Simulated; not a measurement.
**Question.** YP (rock salt, Fm-3m) is relaxed with PBE (plane waves, PAW). What lattice parameters of the conventional cell result?

**Answer.** a = 5.670 Å.

**Question.** Is it a metal or does it have a gap at this level?

**Answer.** No gap at this level.

The first step of the workflow began from a Materials Project structure, measured or hypothetical; the Crystallography Open Database files this formula in space group No. 225, but the cells were not matched. Whether it is the stable phase at ambient conditions was not checked. The cell was relaxed with PBE under the symmetry of its start; its stability against distortions is not shown here. No spin polarisation was allowed. Spin–orbit coupling is left out wherever it is not named.

Potentials: the later of the program's two PAW sets.
